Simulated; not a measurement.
**Question.** CdIn2O4 (spinel, space group No. 227) is relaxed with the unnamed program at the r²SCAN level (PAW). What lattice parameters of the conventional cell result?

**Answer.** a = 9.201 Å.

**Question.** Give the free coordinates with the occupied sites.

**Answer.** In one choice of origin and axes:

```csv
atom,site,symmetry,x,y,z
In,16c,.-3m,0.1250,0.1250,0.1250
Cd,8b,-43m,0.5000,0.5000,0.5000
O,32e,.3m,0.3619,0.3619,0.3619
```

**Question.** Is it a metal or does it have a gap at this level?

**Answer.** A gap of 1.57 eV, indirect.

Space group Fd-3m (spinel). The cell was relaxed with r²SCAN under the symmetry of its start. Scalar-relativistic: spin–orbit coupling is off unless named, which matters more the heavier the elements.

Potentials: the later of the program's two PAW sets.
